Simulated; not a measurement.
AlN:
```
CELL_PARAMETERS angstrom
      0.00000     2.02263     2.02263
      2.02263     0.00000     2.02263
      2.02263     2.02263     0.00000
ATOMIC_POSITIONS crystal
  Al 0.50000 0.50000 0.50000
  N  0.00000 0.00000 0.00000
```

Relaxed with PBEsol. Special points in fractions of this cell's reciprocal vectors: Γ (0.000, 0.000, 0.000); X (0.500, 0.000, 0.500); U (0.625, 0.250, 0.625); K (0.375, 0.375, 0.750); L (0.500, 0.500, 0.500); W (0.500, 0.250, 0.750).

### Question
List the band energies nearest the valence-band maximum at these points for PBEsol in a plane-wave PAW code.

### Answer
In eV from the valence-band maximum; about four levels below and three above (degenerate sets whole), none deeper than 8.9 eV; … stands for higher levels left out; points with the same levels are listed once.

| k | below | above |
|---|---|---|
| Γ | 0.00 0.00 0.00 | 5.63 … |
| X | -7.43 -2.82 -2.82 | 4.55 5.14 13.95 |
| U | -6.57 -5.50 -2.31 | 5.76 9.15 12.69 |
| L | -8.35 -1.09 -1.09 | 6.04 10.90 10.90 |
| W | -5.75 -5.75 -3.94 | 8.05 10.59 10.59 |

Space group Fm-3m (rock salt). This is a known high-pressure phase of the composition, computed here at zero pressure and temperature. Symmetry was held in the PBEsol relaxation; whether a distortion lowers the energy is not shown.

Potentials: the later of the program's two PAW sets.
